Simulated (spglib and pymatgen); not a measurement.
```yaml
crystal:
  lattice:
    - [1.45964, 0.84272, 4.75091]
    - [-1.45964, 0.84272, 4.75091]
    - [0.00000, -1.68544, 4.75091]
  atoms:
    - { symbol: Li, position: [0.00000, 0.00000, 0.00000] }
    - { symbol: Cr, position: [0.50000, 0.50000, 0.50000] }
    - { symbol: O, position: [0.24188, 0.24188, 0.24188] }
    - { symbol: O, position: [0.75812, 0.75812, 0.75812] }
```

Task: What is the symmetry of this crystal? Give space group, standard cell and sites.

Result: Trigonal, point group -3m, Pearson symbol hR4; the primitive cell holds 4 atoms. Sites, in one of the equivalent choices of origin:

Space group R-3m, hexagonal axes (No. 166); a = b = 2.919 Å, c = 14.253 Å, α = β = 90.00°, γ = 120.00°

```
atom  site  symmetry       x       y       z
----  ----  --------  ------  ------  ------
Li      3a       -3m  0.0000  0.0000  0.0000
Cr      3b       -3m  0.0000  0.0000  0.5000
O       6c        3m  0.0000  0.0000  0.2419
```

The structure is the DFT-relaxed one (GGA, GGA+U or r2SCAN) of Materials Project entry mp-18793. By spglib and pymatgen, symprec 0.01 Å.
